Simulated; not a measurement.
## Self-aligned silicide contacts on shallow junctions

A metal film that reacts with Si consumes substrate; on a shallow junction the depth consumed per thickness of contact matters as much as the driving force.

The yardstick is CoSi2. 8 nm of metal is deposited and fully reacted. All products have no gap at this level.

**Data**

Levels of theory: volume per atom: PBEsol, relaxed cell; metal volume, Si volume: PBEsol, the element in its room-temperature structure; ΔH_f: PBEsol, 0 K, against the elements in the same set-up, no fitted corrections.

Definitions used: Si consumed = metal thickness × y × V(Si)/V(metal); product = metal thickness × (1 + y) × V/V(metal); ratio = consumed/product; volume change = product/(metal + consumed) − 1.

```tsv
crystal	Si atoms per metal atom	V (Å³/atom)	V of the metal (Å³/atom)	V of Si (Å³/atom)	ΔH_f (eV/atom)	Si consumed (nm)	product thickness (nm)	consumed per nm of product	volume change (%)
RhSi (P2₁3, cP8)	1.000	12.75	13.50	20.05	−0.886	11.88	15.11	0.79	−24
Mo5Si3 (I4/mcm, tI32)	0.600	14.04	15.32	20.05	−0.459	6.28	11.73	0.54	−18
Ta5Si3 (I4/mcm, tI32)	0.600	15.61	17.67	20.05	−0.672	5.45	11.31	0.48	−16
CoSi2 (Fm-3m), reference	2.000	12.49	10.37	20.05	−0.580	30.94	28.91	1.07	−26
```

Runs started from generated or typed cells of the structure named: CoSi2. Not checked to be the ambient phase: Mo5Si3 (I4/mcm, tI32); Ta5Si3 (I4/mcm, tI32). No claim is made that these are known or stable phases: RhSi (P2₁3, cP8). Run without spin polarisation: CoSi2. Spin–orbit coupling is left out unless named. No other phase of the formula is at hand at the same level beside Ta5Si3 (I4/mcm, tI32). ΔH_f counts from the lowest computed solid of each element: Co (P6_3/mmc, ferromagnetic), Mo (Im-3m), Rh (Fm-3m), Si (Fd-3m), Ta (Im-3m).

**Worked example**

The steps for Ta5Si3 (I4/mcm, tI32):

Si consumed: 8 × 0.600 × 20.05/17.67 = 5.45 nm; product thickness: 8 × (1 + 0.600) × 15.61/17.67 = 11.31 nm; Si consumed per nm of product: 5.45/11.31 = 0.48; volume change: 100 × (11.31/(8 + 5.45) − 1) = −16 %.

**Result**

Ranking by Si consumed per nm of product, lowest first: Ta5Si3 (I4/mcm, tI32) (0.48 ± 0.015), Mo5Si3 (I4/mcm, tI32) (0.54 ± 0.017), RhSi (P2₁3, cP8) (0.79 ± 0.025), CoSi2 (1.07 ± 0.034). The ± follows from allowances picked for this note (volume per atom 1 %, 3 % for the model), carried to first order and added in quadrature; ≈ joins neighbours closer than their two ± added in quadrature. 3 of the 3 others clearly beat the reference on this figure.

The trade-off between low Si consumed per nm of product and low ΔH_f leaves these rows undominated: Ta5Si3 (I4/mcm, tI32) (0.48, −0.672); RhSi (P2₁3, cP8) (0.79, −0.886). The reference is off the front.

**Caveats**

Which phase forms first is kinetic; barrier heights, resistivities and agglomeration are not treated. Phases over 50 meV/atom above the lowest one at hand were not drawn (by r²SCAN where it compared them, else by the largest value; a layered or molecular lowest phase counts only with a dispersion term); other phases could lie lower still. Rows are perfect crystals in the structures named, stable or not; films, defects and interfaces will differ. The rows are a sample and no shortlist: familiar crystals first, some related and some not, whatever their agreement with measurement; tables with many equal figures were not kept. Limits of the draw: ΔH_f under −0.03 eV/atom; for ΔH_f, runs without a dispersion term, no Mn, and elements whose lowest cell is their usual one. As a rule kept out of such tables: 4f compounds, open-shell compounds run without a Hubbard term, cells found unstable in the tests at hand, cells close to a higher symmetry, and runs set to a pressure or over 12 % in volume from the crystal's fullest run.
